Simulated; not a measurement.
CdNi3N:
```xyz
5
Lattice="3.8564 0.0000 0.0000 0.0000 3.8564 0.0000 0.0000 0.0000 3.8564" Properties=species:S:1:pos:R:3 pbc="T T T"
Cd     0.0000     0.0000     0.0000
Ni     1.9282     1.9282     0.0000
Ni     0.0000     1.9282     1.9282
Ni     1.9282     0.0000     1.9282
N      1.9282     1.9282     1.9282
```

Relaxed with PBE. Special points in fractions of this cell's reciprocal vectors: Γ (0.000, 0.000, 0.000); X (0.000, 0.500, 0.000); M (0.500, 0.500, 0.000); R (0.500, 0.500, 0.500).

### Question
List the band energies nearest the Fermi level at these points for the unnamed program at the PBE with spin–orbit coupling level (PAW).

### Answer
In eV from the Fermi level; about four levels below and three above (degenerate sets whole), none deeper than 8.9 eV; points with the same levels are listed once.

```
k                                below                above
-  -----------------------------------  -------------------
Γ  -0.57 -0.57 -0.57 -0.57 -0.36 -0.36  1.28 1.28 3.57 3.57
X              -0.55 -0.55 -0.46 -0.46  1.50 1.50 2.30 2.30
M              -0.17 -0.17 -0.08 -0.08  0.12 0.12 3.83 3.83
R              -0.54 -0.54 -0.54 -0.54  0.97 0.97 0.97 0.97
```

Space group Pm-3m (anti-perovskite). The workflow started from a Materials Project entry (that database holds measured and hypothetical structures alike); the Crystallography Open Database files this formula in space group No. 221, but the cells were not matched. Its standing as an ambient phase is unchecked. The cell was relaxed with PBE under the symmetry of its start; of distortions, only those at the zone centre were tested. No spin polarisation was allowed. With an odd number of electrons in the cell and no spin polarisation, the count alone makes it a metal.

Potentials: the later of the program's two PAW sets.
